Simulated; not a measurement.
The cell below is in an arbitrary setting: basis, origin, orientation and order of atoms are not standard.

```xyz
15
Lattice="-6.3588 -4.9862 -4.8431 -0.5714 -3.3660 1.4026 -8.1034 2.9678 0.7245" Properties=species:S:1:pos:R:3 pbc="T T T"
C     -2.1932    -1.5607     1.0642
C     -2.4906    -2.0611    -0.2109
C     -3.8103    -2.0134    -0.6809
C     -9.5038    -5.7761    -3.0971
C     -4.7620    -1.2425     0.0010
C     -4.4647    -0.7421     1.2762
Pt   -10.4231    -0.7279    -2.2281
Pt    -7.5293     0.0823     0.8948
Pt    -6.3714    -2.2118    -2.5903
S     -9.3029     0.4547    -0.5656
S     -6.1916    -0.6996    -0.8304
S     -7.1224    -7.0899    -2.9475
S    -12.1146    -5.2763    -2.4879
S     -8.9941    -4.6902    -1.8356
S     -4.3199    -3.0993    -1.9423
```

Q: Find the space group, the conventional cell and the occupied Wyckoff positions.

A: Monoclinic, point group 2/m, Pearson symbol mS30; the primitive cell holds 15 atoms. Sites, in one of the equivalent choices of origin:

Space group C2/m (No. 12); a = 14.995 Å, b = 8.668 Å, c = 3.691 Å, α = γ = 90.00°, β = 99.03°

```tsv
atom	site	symmetry	x	y	z
C	8j	1	0.4537	0.3603	0.0107
C	4i	m	0.0939	0.0000	0.0149
S	8j	1	0.4026	0.1928	0.1379
S	4i	m	0.2108	0.0000	0.1430
Pt	2b	2/m	0.0000	0.5000	0.0000
Pt	4e	-1	0.2500	0.2500	0.0000
```

Relaxed structure: PBE+D3(BJ), not spin-polarised. This is a model phase: the elements were set into a structure type, and it need not exist. By spglib and pymatgen, symprec 0.01 Å.
